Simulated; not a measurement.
**How far is this BeB2P3 from the hull?**

These are results of an electronic-structure code, DFT PBE, scalar-relativistic, plane waves, PAW, not measurements. Settings: cutoff 420 eV, Γ-centred meshes spaced at most about 0.3 Å⁻¹, and about 0.25 Å⁻¹ or finer for metals (2π included), Gaussian smearing. No spin polarisation.

Formation energies are uncorrected and refer to the elements' standard structures at the same level. The references include black phosphorus.

These are static total energies at zero pressure. In BeB2P3 P3m1 an odd number of electrons in the primitive cell allows no gap without spin; a larger cell or a magnetic state could open one. The reference form of P is held partly by dispersion forces, which this level lacks.

The competitors are the elements and 7 reference phases of this chemical system (from databases or known types: B6P, BP, Be2B, Be3P2, Be4B, BeB2, BeP2), relaxed at the same level; other known phases may be missing.

The candidate was reached from: close-packed anion layers stacked ABC.

```
Be B P
1.0
     3.23517    0.00000    0.00000
    -1.61759    2.80174    0.00000
     0.00000    0.00000    8.39516
Be B P
1 2 3
Direct
  0.00000 0.00000 0.87531
  0.33333 0.66667 0.22887
  0.66667 0.33333 0.54312
  0.33333 0.66667 0.99845
  0.66667 0.33333 0.30903
  0.00000 0.00000 0.62225
```

Task: Where does it stand against these competitors?

Result: Not stable. Its formation energy is -0.266 eV/atom. The lowest competing mixture at this composition is this:

```tsv
phase	space group	source	share of atoms	ΔE_f (eV/atom)
BP	F-43m (No. 216)	Materials Project	0.6667	-0.429
Be3P2	Ia-3 (No. 206)	Materials Project	0.2083	-0.251
BeP2	C2/c (No. 15)	Materials Project	0.1250	-0.350
```

The mixture lies at -0.382 eV/atom, and the candidate lies 116 meV/atom above it (117 meV/atom from unrounded values). The candidate matches no cell in the subsets of the Crystallography Open Database and the Materials Project at hand. It is metastable at best. Whether it is a true minimum wasn't tested by phonons.
